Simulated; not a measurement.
**Formation energy of CoIr**

```
CELL_PARAMETERS angstrom
2.67791 0.00000 0.00000
-1.33896 2.31914 0.00000
0.00000 0.00000 4.18714
ATOMIC_POSITIONS crystal
Co 0.00000 0.00000 0.00000
Ir 0.66667 0.33333 0.50000
```

The cell comes from a relaxation on PAW files under the same functional, begun from a database entry that needn't be the ground state.

Level of theory: DFT with PBE, scalar-relativistic, in the program; a Γ-centred 18×18×10 k mesh, Fermi–Dirac smearing of 0.05 eV, spin-polarised from start moments Co1 2 μB. LAPW: all electrons, basis error target 0.5 meV/atom; PAW: frozen-core files, cutoff 420 eV; crystal datasets: all electrons, by PAW datasets that the program makes for each cell.

The elements are taken as Co hcp, Ir fcc, each relaxed on PAW files under the same functional and computed by the same method as the compound; zero-point and thermal terms are left out.

Other magnetic orders may lie lower. Spin–orbit coupling is left out, which matters for the heavy atoms.

(1) Give the formation energy by each method, with the residual pressure at this cell and the LAPW gap.

(2) Give the LAPW value for one formula unit in kJ/mol.

Answers

(1) 

| method | ΔE(formation) (eV/atom) | P at this cell (GPa) | gap (eV) |
| --- | --- | --- | --- |
| LAPW | 0.031 | -0.03 | 0.00 |
| PAW | 0.031 | 0.02 | – |
| crystal datasets | 0.031 | -0.03 | – |

(2) 0.031 eV/atom × 2 atoms × 96.485 kJ/(mol·eV) = 6.0 kJ/mol, at zero temperature and without zero-point motion.

Timing: 3 timed runs behind this (inputs of 2 atoms) took 86 s to 13 min of wall time each, on one thread of Arm Neoverse N1. Launch command: `dft run input.yaml --threads 1 --pin off --max-ram 3072MiB --backend cpu --events-out ev --progress --plain --runs-dir out`. The hosts were shared with other jobs. The program was a development build.
